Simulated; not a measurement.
A 5-atom cell of Rb2PdSe2 (Immm) from a materials database, relaxed with r2SCAN, was run in a plane-wave code under altered settings. All numbers are computed, without spin polarisation but where a row says otherwise.

```
CELL_PARAMETERS angstrom
-1.90324 3.83397 5.07408
1.90324 -3.83397 5.07408
1.90324 3.83397 -5.07408
ATOMIC_POSITIONS crystal
Rb 0.69455 0.19455 0.50000
Rb 0.30545 0.80545 0.50000
Pd 0.00000 0.00000 0.00000
Se 0.21259 0.50000 0.71259
Se 0.78741 0.50000 0.28741
```

The base run's other keys:
```yaml
kpoints:
  mp_grid: { grid: [4, 4, 4] }
hamiltonian:
  xc: hse06
scf:
  occupations: { method: fixed }
  n_extra_bands: 5
```

It takes 22 iterations with 2879 plane waves at 420 eV and 18 k points, and leaves a mean stress of -0.06 GPa. The gap over this mesh is 1.836 eV. It ran on 4 threads of Arm Neoverse N1, on a shared host.

Outcomes, with energy and stress as changes against the base:

| setting | outcome | ΔF (meV/atom) | Δ mean stress (GPa) | gap on the mesh (eV) | iterations | wall time |
| --- | --- | --- | --- | --- | --- | --- |
| PBE hybrid, exx coeff 0.35, omega 0.2078 1/Å | converged | – | -0.4 | 2.130 | 24 | 2.2 min |
| basis.ecutwfc: 350 | converged, warned | +2.8 | 0.0 | 1.834 | 22 | 84 s |

A dash marks a value that wasn't obtained or can't be compared. Stress is positive in compression. The base took 110 s.

- PBE hybrid, exx coeff 0.35, omega 0.2078 1/Å. That is 35 % exact exchange, screened with ω = 0.2078 1/Å, against HSE06's 25 % screened at 0.208 1/Å. The mean stress moves by -0.4 GPa and the gap on the mesh by +0.294 eV (to 2.130). Totals of different functionals aren't comparable.
- basis.ecutwfc: 350. 2185 plane waves in place of 2879. The free energy moves by +2.8 meV an atom, the mean stress by 0.0 GPa and the gap on the mesh by -0.002 eV (to 1.834). The basis is too small: these are errors of the cutoff. Warned: cutoff below recommended.

Spin-orbit coupling is left out.

The stress of a hybrid is loosely converged in these runs.

The meshes of the hybrids are coarse, so their gaps aren't converged to the digits shown.
